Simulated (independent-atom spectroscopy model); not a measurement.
Ion backscattering of Li₂MnVO₄

Material: Li₂MnVO₄, density 3.994 g/cm³ (from a DFT-relaxed cell). Calculated for a thin film: kinematic factor at the mean atomic weight, Rutherford cross section in the laboratory frame with L'Ecuyer screening, area = atoms × cross section. Energy loss, isotope splitting and nuclear resonances are left out, resolution is ideal, and atoms about as light as the ion give no peak.

Conditions: 2 MeV ⁴He ions, scattering angle 170°.

```tsv
energy (keV)	assignment	relative intensity	kinematic factor	cross section (b/sr)
147	Li	1.3	0.0733	0.00533
725	O	36.5	0.3625	0.0741
1463	V	84.5	0.7316	0.685
1497	Mn	100.0	0.7485	0.811
```
